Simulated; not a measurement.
Problem. Each is relaxed and computed with r²SCAN in a plane-wave PAW code. Which is the only one with a gap?
A) TaAs, CsCl type
B) BAs, P6_422 (B on 3c, As on 3d)
C) GaAs, CsCl type
D) AsRu, CsCl type

Solution. B, BAs, P6_422 (B on 3c, As on 3d). BAs: gap 0.67 eV (indirect); GaAs: metal; AsRu: metal; TaAs: metal. Constructed cells (a structure type filled with these elements, in neither database checked): GaAs, CsCl type; AsRu, CsCl type; TaAs, CsCl type. Typed or built starts, not in the databases checked: BAs, P6_422 (B on 3c, As on 3d). Not the usual ambient phase: BAs, P6_422 (B on 3c, As on 3d); GaAs, CsCl type; AsRu, CsCl type; TaAs, CsCl type. Unstable at this level: GaAs, CsCl type. All cells were relaxed under the symmetry of their starts (and spin orders); stability against distortions was not tested throughout. Rows with no word on spin ran without spin polarisation. Scalar-relativistic: spin–orbit coupling is off unless named, which matters more the heavier the elements.

Potentials: the earlier of the program's two PAW sets. The files were generated under PBE; for other functionals the program regenerates the frozen cores, and for LDA and PBEsol the local potential too.
